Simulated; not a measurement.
In PBEsol in a plane-wave PAW code, B₆P in the trigonal phase (R-3m; B on 18h, B on 18h, P on 6c) relaxes to a = 5.969 Å, c = 11.789 Å. Against the elements it lies at -0.29 eV/atom, with no fitted shifts.

It is gapped at this level: 2.39 eV (smallest direct gap 2.42 eV). HSE06 on the same cell gives 3.25 eV. The electron mass is 0.19, 0.55, 1.0 mₑ (principal values). The hole mass is 0.36, 0.75, 7.2 mₑ (principal values).

The bulk modulus is 204 GPa.

The workflow started from a Materials Project entry (that database holds measured and hypothetical structures alike); the Crystallography Open Database copy checked does not list it. Whether it is the stable phase at ambient conditions was not checked. Symmetry was held in the PBEsol relaxation; its stability against distortions is not shown here. The references are the lowest solids computed at this level, not always the standard phases.

Potentials: the earlier of the program's two PAW sets. The files were generated under PBE; for other functionals the program regenerates the frozen cores, and for LDA and PBEsol the local potential too.
